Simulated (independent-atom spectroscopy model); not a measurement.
X-ray reflectivity of CoSi₂ / TaN / NiO / Si / InP

Calculated: specular X-ray reflectivity by Parratt recursion with Névot-Croce roughness and Henke factors; no beam divergence or background; θ is the grazing angle of incidence, not 2θ. Photon energy 10000 eV; layers from the top.

```
layer  density (g/cm³)  thickness (nm)  roughness of its top (nm)
CoSi₂             4.84            7.06                       0.57
  TaN            13.81            17.2                       0.44
  NiO             6.62            3.27                       0.33
   Si             2.29            3.15                       0.36
  InP             4.81       substrate                       0.26
```

(θ (°), log₁₀ R): (0.080, -0.02), (0.110, -0.02), (0.140, -0.03), (0.170, -0.04), (0.200, -0.06), (0.230, -0.07), (0.260, -0.11), (0.290, -0.17), (0.320, -0.29), (0.350, -0.59), (0.380, -1.19), (0.410, -1.86), (0.440, -1.59), (0.470, -1.45), (0.500, -1.69), (0.530, -1.82), (0.560, -1.77), (0.590, -1.95), (0.620, -2.17), (0.650, -2.17), (0.680, -2.32), (0.710, -2.93), (0.740, -3.97), (0.770, -3.14), (0.800, -3.07), (0.830, -3.02), (0.860, -2.92), (0.890, -3.12), (0.920, -4.20), (0.950, -3.52), (0.980, -2.94), (1.010, -2.86), (1.040, -3.10), (1.070, -3.74), (1.100, -4.02), (1.130, -3.51), (1.160, -3.38), (1.190, -3.52), (1.220, -3.94), (1.250, -4.59), (1.280, -4.62), (1.310, -4.49), (1.340, -4.25), (1.370, -3.93), (1.400, -3.85), (1.430, -4.11), (1.460, -5.16), (1.490, -4.65), (1.520, -4.11), (1.550, -4.12)

The reflectivity stays below one half from 0.35° on. Away from its ends the grid shows 7 minima deeper than 0.02 in log₁₀ R, and log₁₀ R is -4.1 at 1.55°. Above the critical angle this step would barely resolve the fastest fringes.
